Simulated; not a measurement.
# Stress against strain in BiTe

```
CELL_PARAMETERS angstrom
0.00000 3.23500 3.23500
3.23500 0.00000 3.23500
3.23500 3.23500 0.00000
ATOMIC_POSITIONS crystal
Bi 0.00000 0.00000 0.00000
Te 0.50000 0.50000 0.50000
```

Atoms are numbered in the order listed.

Conventional cell: a = 6.470 Å, b = 6.470 Å, c = 6.470 Å, α = 90.00°, β = 90.00°, γ = 90.00°. Bi (atom 1) is surrounded by 6 Te at 3.23 Å. Te (atom 2) is surrounded by 6 Bi at 3.23 Å.

The cell comes from COD entry 9008604, which wasn't checked; take it as a given geometry.

No spin–orbit coupling, which matters for the heavy atoms here.

Computed with DFT, LDA, all-electron LAPW, scalar-relativistic.

The runs use a Γ-centred 10×10×10 k mesh, Fermi–Dirac smearing of 0.08 eV, basis error target 0.5 meV/atom, no spin polarisation.

The strain is applied along the Cartesian axes of the cell as listed (the other components stay zero). Fractional coordinates are held (clamped ions).

σ is the change of stress from the unstrained cell, whose pressure is -2.77 GPa (positive in compression); in σ tension is positive, so slopes are stress–strain coefficients at that pressure. In a metal the k mesh adds noise.

Only quantities that a quadratic follows smoothly over the whole series are listed; rougher ones are left out.

```
εxx = εyy  σzz (GPa)  σxx (GPa)
  -0.0200      -0.93      -2.53
   0.0000       0.00       0.00
   0.0100       0.41       1.03
   0.0200       0.75       1.95
```

(1) Fit the series and read off the stiffness at zero strain.

(2) One run, at εxx = εyy = -0.0100, is withheld. Predict its row.

## Answers

(1) Least-squares fits y = p0 + p1 x + p2 x² to the rows give σzz (GPa): p1 = 42.1, p2 = -240; σxx (GPa): p1 = 112, p2 = -710. So 2 C12 = 42 GPa and C11 + C12 = 112 GPa.

(2) The fits give -0.44, -1.20; the run gave -0.46, -1.17.

Run times: 5 timed runs behind this (inputs of 2 atoms) needed 16 to 35 s of wall time each (median 30 s), on one thread of Intel Xeon 6975P-C (Granite Rapids) or Intel Xeon Platinum 8488C (Sapphire Rapids). Launch command: `dft run input.yaml --threads 1 --pin off --max-ram 3072MiB --backend cpu --events-out ev --progress --plain --runs-dir out`. The hosts were shared, so the times are rough. The program was a development build.
